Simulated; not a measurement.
TaS2:
```cif
data_S2Ta
_chemical_formula_sum 'Ta1 S2'
_space_group_name_H-M_alt 'P-3m1'
_space_group_IT_number 164
_space_group_name_Hall '-P 3 2"'
_cell_length_a 3.37010
_cell_length_b 3.37010
_cell_length_c 6.01278
_cell_angle_alpha 90.000
_cell_angle_beta 90.000
_cell_angle_gamma 120.000
loop_
_atom_site_label
_atom_site_type_symbol
_atom_site_symmetry_multiplicity
_atom_site_Wyckoff_symbol
_atom_site_fract_x
_atom_site_fract_y
_atom_site_fract_z
_atom_site_occupancy
Ta1 Ta 1 a 0.00000 0.00000 0.00000 1
S1 S 2 d 0.33333 0.66667 0.25226 1
```

Relaxed with r²SCAN+D4.

Question: Tabulate the valence density and the electron localisation function along the shortest Ta–S contact (2.47 Å), the unnamed program at the r²SCAN+D4 level (PAW).

Answer: 

| distance from Ta (Å) | density (e/Å³) | ELF |
|---|---|---|
| 0.25 | 4.10 | 0.22 |
| 0.37 | 4.54 | 0.51 |
| 0.49 | 4.25 | 0.69 |
| 0.62 | 3.33 | 0.73 |
| 0.74 | 2.21 | 0.65 |
| 0.86 | 1.27 | 0.44 |
| 0.99 | 0.73 | 0.26 |
| 1.11 | 0.55 | 0.25 |
| 1.23 | 0.53 | 0.42 |
| 1.36 | 0.60 | 0.66 |
| 1.48 | 0.74 | 0.80 |
| 1.60 | 0.92 | 0.84 |
| 1.73 | 1.10 | 0.84 |
| 1.85 | 1.20 | 0.77 |
| 1.97 | 1.12 | 0.59 |
| 2.10 | 0.84 | 0.28 |
| 2.22 | 0.43 | 0.05 |

The density is the valence pseudo-density with augmentation charge, so density and ELF within about 1 Å of a nucleus are not all-electron values.

The cell was relaxed with r²SCAN+D4 under the symmetry of its start; of distortions, only those at the zone centre were tested. The run is not spin-polarised. Spin–orbit coupling is left out wherever it is not named.

Potentials: the later of the program's two PAW sets.
